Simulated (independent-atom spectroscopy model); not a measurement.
# X-ray fluorescence of In₂O₃

Material: In₂O₃, density 7.18 g/cm³ (nominal value). Calculated with the Sherman equation for a thick sample under monochromatic light: primary fluorescence only, ideal detector. Only a fixed set of main lines is modelled (Kα, Kβ; from Sc Lℓ, Lη, Lα, Lβ1-4,6,15, Lγ1-3; from Gd Mα and Mβ, which are rough), and Siegbahn partners within 80 eV are merged at their weighted mean. Lines under 1 keV or 0.3 % are left out.

Conditions: 30 keV photons, incidence 60°, take-off 40° from the surface.

| energy (keV) | assignment | relative intensity | depth (μm) |
| --- | --- | --- | --- |
| 3.286 | In Lα1,2 | 0.68 | 2.1 |
| 3.487 | In Lβ1 | 0.37 | 2.4 |
| 24.002 | In Kα2 | 53.0 | 26 |
| 24.210 | In Kα1 | 100.0 | 26 |
| 27.263 | In Kβ1,3 | 30.3 | 28 |
| 27.863 | In Kβ2 | 5.6 | 29 |

The depth is the 1/e sampling depth of each line in this geometry.

No peak is listed for O: its lines are not excited, lie outside the range or fall under the cut.
